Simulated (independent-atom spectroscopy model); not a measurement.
# X-ray reflectivity of VO₂ / Si

Calculated: specular X-ray reflectivity by Parratt recursion with Névot-Croce roughness and Henke factors; no beam divergence or background; θ is the grazing angle of incidence, not 2θ. Photon energy 6930.3 eV; layers from the top.

| layer | density (g/cm³) | thickness (nm) | roughness of its top (nm) |
| --- | --- | --- | --- |
| VO₂ | 3.97 | 1.64 | 0.55 |
| Si | 2.33 | substrate | 0.55 |

```csv
θ (°),log₁₀ R
0.1,-0.02
0.15,-0.03
0.2,-0.05
0.25,-0.11
0.3,-0.94
0.35,-1.35
0.4,-1.64
0.45,-1.86
0.5,-2.05
0.55,-2.21
0.6,-2.35
0.65,-2.48
0.7,-2.59
0.75,-2.70
0.8,-2.81
0.85,-2.90
0.9,-3.00
0.95,-3.09
1,-3.17
1.05,-3.26
1.1,-3.34
1.15,-3.43
1.2,-3.51
1.25,-3.59
1.3,-3.68
1.35,-3.76
1.4,-3.84
1.45,-3.92
1.5,-4.01
1.55,-4.09
1.6,-4.18
1.65,-4.26
1.7,-4.35
1.75,-4.44
1.8,-4.53
1.85,-4.62
1.9,-4.72
1.95,-4.81
2,-4.91
2.05,-5.00
```

The reflectivity stays below one half from 0.3° on. Away from its ends the grid shows no minima deeper than 0.02 in log₁₀ R, and log₁₀ R is -5.0 at 2.05°.
